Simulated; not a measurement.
### Question
Each is relaxed and computed with r²SCAN in a plane-wave PAW code. Which is the only one with a gap?
A. Cs2RbAsF6, Fm-3m (Cs on 8c, Rb on 4b, As on 4a, F on 24e)
B. TaAs, I4_1md (Ta on 4a, As on 4a)
C. NbSiAs, P4/nmm (Nb on 2c, Si on 2a, As on 2c)
D. EuAgAs, P6_3/mmc (Eu on 2a, As on 2c, Ag on 2d)

### Answer
A, Cs2RbAsF6, Fm-3m (Cs on 8c, Rb on 4b, As on 4a, F on 24e). Cs2RbAsF6: gap 4.90 eV (indirect); EuAgAs: metal; TaAs: metal; NbSiAs: metal. The 4f shell is in the valence, and the state reached may lie above the lowest one. Spin orders computed, not proven ground states: EuAgAs, P6_3/mmc (Eu on 2a, As on 2c, Ag on 2d) ferromagnetic. Standing as an ambient phase not checked: Cs2RbAsF6, Fm-3m (Cs on 8c, Rb on 4b, As on 4a, F on 24e); EuAgAs, P6_3/mmc (Eu on 2a, As on 2c, Ag on 2d); NbSiAs, P4/nmm (Nb on 2c, Si on 2a, As on 2c). All cells were relaxed under the symmetry of their starts (and spin orders); stability against distortions was not tested throughout. Rows with no word on spin ran without spin polarisation. No Hubbard U is applied. Scalar-relativistic: spin–orbit coupling is off unless named, which matters more the heavier the elements.

Potentials: the later of the program's two PAW sets.
